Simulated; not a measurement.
B:
```xyz
6
Lattice="4.4115 0.0000 0.0000 0.0000 4.6851 0.0000 0.0000 0.0000 26.0000" Properties=species:S:1:pos:R:3 pbc="T T F"
B      3.1182     0.0000    13.0000
B      1.2933     0.0000    13.0000
B      3.4265     1.5560    13.0000
B      0.9851     1.5560    13.0000
B      3.4265     3.1291    13.0000
B      0.9851     3.1291    13.0000
```
The layer is periodic in x and y and isolated along z.

Relaxed with r²SCAN+D4.

Q: Tabulate the total density of states from plane-wave PAW r²SCAN+D4.

A: States/eV per cell of 6 atoms, means over 0.25 eV bins, energy of the bin centre from the Fermi level.

| E (eV) | total |
|---|---|
| -7.85 | 1.10 |
| -7.60 | 1.54 |
| -7.35 | 1.31 |
| -7.10 | 1.16 |
| -6.85 | 1.29 |
| -6.60 | 1.33 |
| -6.35 | 1.49 |
| -6.10 | 1.14 |
| -5.85 | 1.18 |
| -5.60 | 1.36 |
| -5.35 | 1.34 |
| -5.10 | 1.30 |
| -4.85 | 2.06 |
| -4.60 | 1.71 |
| -4.35 | 1.61 |
| -4.10 | 1.49 |
| -3.85 | 1.48 |
| -3.60 | 1.62 |
| -3.35 | 2.32 |
| -3.10 | 2.31 |
| -2.85 | 2.25 |
| -2.60 | 2.24 |
| -2.35 | 2.42 |
| -2.10 | 1.85 |
| -1.85 | 2.32 |
| -1.60 | 1.61 |
| -1.35 | 1.55 |
| -1.10 | 1.80 |
| -0.85 | 1.58 |
| -0.60 | 1.80 |
| -0.35 | 1.53 |
| -0.10 | 1.37 |
| 0.15 | 1.22 |
| 0.40 | 1.45 |
| 0.65 | 1.71 |
| 0.90 | 2.19 |
| 1.15 | 2.43 |
| 1.40 | 2.55 |
| 1.65 | 1.83 |
| 1.90 | 1.38 |
| 2.15 | 1.22 |
| 2.40 | 1.19 |
| 2.65 | 1.17 |
| 2.90 | 1.12 |
| 3.15 | 1.39 |
| 3.40 | 2.24 |
| 3.65 | 1.91 |
| 3.90 | 1.41 |
| 4.15 | 1.21 |
| 4.40 | 1.28 |
| 4.65 | 1.33 |

Space group Pmmm. The layer was typed in or built on a layer type; whether it exists free-standing was not checked. It is flat by the symmetry kept. Symmetry was held in the r²SCAN+D4 relaxation; whether a distortion lowers the energy is not shown.

Potentials: the later of the program's two PAW sets.
